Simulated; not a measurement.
WS2:
```
CELL_PARAMETERS angstrom
      3.20019     0.00000     0.00000
      0.00000     5.72048     0.00000
      0.00000     0.00000    33.00000
ATOMIC_POSITIONS crystal
  W  0.75000 0.19869 0.50216
  W  0.25000 0.80131 0.49784
  S  0.25000 0.08461 0.55286
  S  0.75000 0.57989 0.54028
  S  0.75000 0.91539 0.44714
  S  0.25000 0.42011 0.45972
```
The layer is periodic in x and y and isolated along z.

Relaxed with PBE.

### Question
Tabulate the total density of states from PBE (plane waves, PAW).

### Answer
States/eV per cell of 6 atoms, means over 0.25 eV bins, energy of the bin centre from the Fermi level.

| E (eV) | total |
|---|---|
| -7.85 | 0.00 |
| -7.60 | 0.00 |
| -7.35 | 0.00 |
| -7.10 | 0.00 |
| -6.85 | 0.00 |
| -6.60 | 0.87 |
| -6.35 | 1.88 |
| -6.10 | 2.17 |
| -5.85 | 3.82 |
| -5.60 | 3.72 |
| -5.35 | 3.92 |
| -5.10 | 5.35 |
| -4.85 | 3.48 |
| -4.60 | 4.86 |
| -4.35 | 5.07 |
| -4.10 | 4.77 |
| -3.85 | 5.31 |
| -3.60 | 7.71 |
| -3.35 | 5.20 |
| -3.10 | 3.72 |
| -2.85 | 5.00 |
| -2.60 | 6.33 |
| -2.35 | 3.93 |
| -2.10 | 4.57 |
| -1.85 | 3.85 |
| -1.60 | 3.24 |
| -1.35 | 3.16 |
| -1.10 | 7.90 |
| -0.85 | 4.82 |
| -0.60 | 4.60 |
| -0.35 | 1.76 |
| -0.10 | 1.05 |
| 0.15 | 2.20 |
| 0.40 | 0.96 |
| 0.65 | 1.14 |
| 0.90 | 1.42 |
| 1.15 | 1.51 |
| 1.40 | 1.57 |
| 1.65 | 1.40 |
| 1.90 | 1.31 |
| 2.15 | 1.42 |
| 2.40 | 3.51 |
| 2.65 | 6.52 |
| 2.90 | 6.58 |
| 3.15 | 6.33 |
| 3.40 | 4.52 |
| 3.65 | 4.02 |
| 3.90 | 5.22 |
| 4.15 | 4.78 |
| 4.40 | 3.42 |
| 4.65 | 2.68 |

Space group P2_1/m (1T′-type). The layer was typed in or built on a layer type; whether it exists free-standing was not checked. The cell was relaxed with PBE under the symmetry of its start; its stability against distortions is not shown here. No spin polarisation was allowed. Scalar-relativistic: spin–orbit coupling is off unless named, which matters more the heavier the elements.

Potentials: the later of the program's two PAW sets.
